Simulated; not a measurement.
A run. Input:

Input:
```yaml
crystal:
  lattice:
    - [4.2225099987, 0.0, 0.0]
    - [0.0, 4.2225099987, 0.0]
    - [0.0, 0.0, 4.2225099987]
  atoms:
    - { symbol: In, position: [0.0, 0.0, 0.0] }
    - { symbol: Pt, position: [0.0, 0.5, 0.5] }
    - { symbol: Pt, position: [0.5, 0.0, 0.5] }
    - { symbol: Pt, position: [0.5, 0.5, 0.0] }
    - { symbol: C, position: [0.5, 0.5, 0.5] }
kpoints:
  mp_grid: { grid: [7, 7, 7] }
  band_path:
    path:
      - [[0.0, 0.0, 0.0], [0.0, 0.5, 0.0], [0.5, 0.5, 0.0], [0.0, 0.0, 0.0], [0.5, 0.5, 0.5], [0.0, 0.5, 0.0]]  # Γ-X-M-Γ-R-X
      - [[0.5, 0.5, 0.5], [0.5, 0.5, 0.0]]  # R-M
    npoints: 12
basis: { ecutwfc: 600 }
hamiltonian:
  xc: r2scan
  pseudopotentials: { paw: { folder: ./paw }, kind: paw_fr }
magnetization: { noncollinear: true, spin_orbit: true }
scf:
  n_extra_bands: 13
  convergence: { dr2_threshold: 0.0000000001 }
  occupations: { method: gaussian, width: 0.05 }
output: { eigenvalues: true }
```

Output (shortened):

```
Pseudopotential: In, paw, valence charge 13
Pseudopotential: Pt, paw, valence charge 18
Pseudopotential: C, paw, valence charge 4
Functional definition: r2SCAN
non-collinear run that drives no moment, with spin-orbit …
Crystal: 5 atoms, lattice volume = 75.286 Å³
Basis set: ecut = 600 eV, 2517 PW (Γ), exchange–correlation on 144×144×144 points (64 copies of the dense FFT grid, shifted against one another)
Bands: 84, of which v1, the nominal top of the filled ones, is band 71 counted from 1 (70 counted from 0)
Symmetry: 48 space group operations + 48 with time reversal
k-points: 20 of 343
Projection manifold: j_resolved (fully-relativistic pseudo-atomic orbitals)
SCF iter   1: F=—  HF=-43394.108640 eV  |F-HF|=—  |Δ(HF+E_count)|=         —  Δρ=9.30e-2  dr2=7.86e0  dr2_τ=1.73e-1  dr2_m=0.00e0 (ungated)  ethr=3.10e-3  |M|=0.00e0 ∫|m|=0.00e0 μB  |m|>n=0.0e0 m-floor=0.0e0 τ_xc=0.0e0  β_m=0.30  ⟨swp⟩=5.7  Hψ=3584  notcnv=0  defer=12
preconditioner: auto → Kerker (q_TF=auto, 2.702 Å⁻¹)
spin=Noncollinear: Kerker preconditioning applied to the charge; magnetization (m_x, m_y, m_z) channels mix plain (no charge-response kernel on spin).
SCF iter   2: F=—  HF=-43392.781218 eV  |F-HF|=—  |Δ(HF+E_count)|=    1.33e0  Δρ=5.21e-2  dr2=2.23e0  dr2_τ=2.42e-2  dr2_m=0.00e0 (ungated)  ethr=3.10e-3  |M|=0.00e0 ∫|m|=0.00e0 μB  |m|>n=0.0e0 m-floor=0.0e0 τ_xc=0.0e0  β_m=0.47  ⟨swp⟩=2.1  Hψ=1335  notcnv=0  defer=118
preconditioner: auto → Resta (q_TF=auto, 2.702 Å⁻¹)
spin=Noncollinear: Resta preconditioning applied to the charge; magnetization (m_x, m_y, m_z) channels mix plain (no charge-response kernel on spin).
SCF iter   3: F=—  HF=-43392.397919 eV  |F-HF|=—  |Δ(HF+E_count)|=   3.83e-1  Δρ=1.33e-2  dr2=1.04e-1  dr2_τ=1.14e-3  dr2_m=0.00e0 (ungated)  ethr=3.10e-3  |M|=0.00e0 ∫|m|=0.00e0 μB  |m|>n=0.0e0 m-floor=0.0e0 τ_xc=0.0e0  β_m=0.72  ⟨swp⟩=2.0  Hψ=1227  notcnv=0  defer=118
SCF iter   4: F=—  HF=-43392.407486 eV  |F-HF|=—  |Δ(HF+E_count)|=   9.57e-3  Δρ=3.98e-3  dr2=1.45e-2  dr2_τ=7.47e-4  dr2_m=0.00e0 (ungated)  ethr=1.47e-4  |M|=0.00e0 ∫|m|=0.00e0 μB  |m|>n=0.0e0 m-floor=0.0e0 τ_xc=0.0e0  β_m=0.67  ⟨swp⟩=2.1  Hψ=1355  notcnv=0  defer=114
SCF iter   5: F=—  HF=-43392.406315 eV  |F-HF|=—  |Δ(HF+E_count)|=   1.17e-3  Δρ=1.40e-3  dr2=1.50e-3  dr2_τ=3.56e-5  dr2_m=0.00e0 (ungated)  ethr=2.04e-5  |M|=0.00e0 ∫|m|=0.00e0 μB  |m|>n=0.0e0 m-floor=0.0e0 τ_xc=0.0e0  β_m=0.83  ⟨swp⟩=2.0  Hψ=1067  notcnv=0  defer=114
SCF iter   6: F=—  HF=-43392.406616 eV  |F-HF|=—  |Δ(HF+E_count)|=   3.01e-4  Δρ=2.96e-4  dr2=6.99e-5  dr2_τ=4.71e-7  dr2_m=0.00e0 (ungated)  ethr=2.11e-6  |M|=0.00e0 ∫|m|=0.00e0 μB  |m|>n=0.0e0 m-floor=0.0e0 τ_xc=0.0e0  β_m=0.92  ⟨swp⟩=2.0  Hψ=1131  notcnv=0  defer=114
SCF iter   7: F=—  HF=-43392.406719 eV  |F-HF|=—  |Δ(HF+E_count)|=   1.03e-4  Δρ=7.04e-5  dr2=4.05e-6  dr2_τ=2.70e-8  dr2_m=0.00e0 (ungated)  ethr=9.84e-8  |M|=0.00e0 ∫|m|=0.00e0 μB  |m|>n=0.0e0 m-floor=0.0e0 τ_xc=0.0e0  β_m=0.96  ⟨swp⟩=2.0  Hψ=1252  notcnv=0  defer=114
SCF iter   8: F=—  HF=-43392.406795 eV  |F-HF|=—  |Δ(HF+E_count)|=   7.58e-5  Δρ=1.87e-5  dr2=2.42e-7  dr2_τ=2.04e-9  dr2_m=0.00e0 (ungated)  ethr=5.70e-9  |M|=0.00e0 ∫|m|=0.00e0 μB  |m|>n=0.0e0 m-floor=0.0e0 τ_xc=0.0e0  β_m=0.98  ⟨swp⟩=2.0  Hψ=1261  notcnv=0  defer=114
SCF iter  11: F=-43392.406796 eV  HF=-43392.406796 eV  |F-HF|=7.28e-12  |Δ(HF+E_count)|=  9.17e-10  Δρ=2.51e-7  dr2=3.40e-11  dr2_τ=9.19e-13  dr2_m=0.00e0 (ungated)  ethr=1.00e-12  |M|=0.00e0 ∫|m|=0.00e0 μB  |m|>n=0.0e0 m-floor=0.0e0 τ_xc=0.0e0  ⟨swp⟩=8.2  Hψ=3376  notcnv=0
SCF 1 converged in 11 iterations: F = -43392.406796 eV  dr2 = 3.40e-11
NSCF: frozen V_eff on 74 k-points
SCF converged after 11 iterations
Magnetization: |M| = 0.0000 μB,  M = (+0.0000, +0.0000, +0.0000) μB
Absolute magnetization: 0.0000 μB (∫|m|)
  site 0: m = (+0.0000, +0.0000, +0.0000) μB, |m| = 0.0000 μB  (R = 1.23 Å)
  site 1: m = (+0.0000, +0.0000, +0.0000) μB, |m| = 0.0000 μB  (R = 0.87 Å)
  site 2: m = (+0.0000, +0.0000, +0.0000) μB, |m| = 0.0000 μB  (R = 0.87 Å)
  site 3: m = (+0.0000, +0.0000, +0.0000) μB, |m| = 0.0000 μB  (R = 0.87 Å)
  site 4: m = (+0.0000, +0.0000, +0.0000) μB, |m| = 0.0000 μB  (R = 0.87 Å)
Free energy (F): -43392.406796 eV
Harris-Foulkes:  -43392.406796 eV  (|F-HF|=7.28e-12)
Internal energy: -43392.403573 eV  (E = F + TS)
E sigma→0 (E₀):  -43392.405184 eV
Entropy (-TS):   -0.003223 eV (-0.645 meV/atom)
Fermi energy:    19.117510 eV
--- Per-component energies (eV) ---
  E_band       = -586.972543
  E_kinetic    = 2058.148232
  E_local      = -6048.350531  (includes V_loc(G=0)·N_el)
  E_nonlocal   = 995.205153
  E_hartree    = 2338.564407
  E_xc         = -821.461887
  E_vxc        = -1033.134383  (∫ρ·V_xc dr)
  E_paw        = -32778.975396  (= ΣΔE_a)
  E_vpaw       = -1303.768239  (= ΣTr[D̂ρ^β])
  E_aug_tail   = 0.000276  (compensation charges beyond the density's cutoff)
  E_vtau       = 67.798318  (kinetic-family band-sum trace: ∫τ·v_τ [+ j·A + Jᵃ·Aᵃ] dr)
  E_ewald      = -9135.746681
  E_core_change = 0.212855  (= ΣΔE_core)
  E_smearing   = -0.003223  (= −TS)
  E_closure    = 0.000000  (closes the sum)
  Σ components = -43392.406796   (vs F -43392.406796, Δ=0.00e0)
  [band-id]    e_kinetic+e_local+e_nonlocal+2·e_hartree+e_vxc+e_vpaw+e_augmentation_tail+e_vtau = -586.972360   (vs E_band -586.972543, Δ=1.82e-4)
--- Band table (eV; the first three rows and the last of 20) ---
  k-point 0: bands = ["-81.6704", "-81.6704", "-81.6571", "-81.6571", "-81.6571", "-81.6571", "-46.2517", "-46.2517", "-46.2517", "-46.2517", "-46.2018", "-46.2018", "-31.7367", "-31.7367", "-31.5969", "-31.5969", "-31.5969", "-31.5969", "-31.3308", …
  k-point 1: bands = ["-81.6698", "-81.6698", "-81.6577", "-81.6577", "-81.6571", "-81.6571", "-46.2517", "-46.2517", "-46.2495", "-46.2495", "-46.2040", "-46.2040", "-31.7301", "-31.7301", "-31.6014", "-31.6014", "-31.5948", "-31.5948", "-31.3337", …
  k-point 2: bands = ["-81.6682", "-81.6682", "-81.6593", "-81.6593", "-81.6571", "-81.6571", "-46.2518", "-46.2518", "-46.2436", "-46.2436", "-46.2100", "-46.2100", "-31.7124", "-31.7124", "-31.6141", "-31.6141", "-31.5900", "-31.5900", "-31.3403", …
  k-point 19: bands = ["-81.6620", "-81.6620", "-81.6613", "-81.6613", "-81.6613", "-81.6613", "-46.2396", "-46.2396", "-46.2341", "-46.2341", "-46.2323", "-46.2323", "-31.7315", "-31.7315", "-31.5910", "-31.5910", "-31.5866", "-31.5866", "-31.4253", …
```

Cost: around 4 core-minutes (rough) on shared cores.

Space group Pm-3m (anti-perovskite). The start of the workflow was typed in or built on a structure type; neither database checked (COD, Materials Project) lists it. Whether it is the stable phase at ambient conditions was not checked. The r²SCAN relaxation kept the symmetry of its start; whether a distortion lowers the energy is not shown. The run is not spin-polarised. Its formation energy is positive at this level, so the cell may be metastable or incomplete.

Potentials: the earlier of the program's two PAW sets. The files were generated under PBE; for other functionals the program regenerates the frozen cores, and for LDA and PBEsol the local potential too.

The program is a plane-wave DFT code.
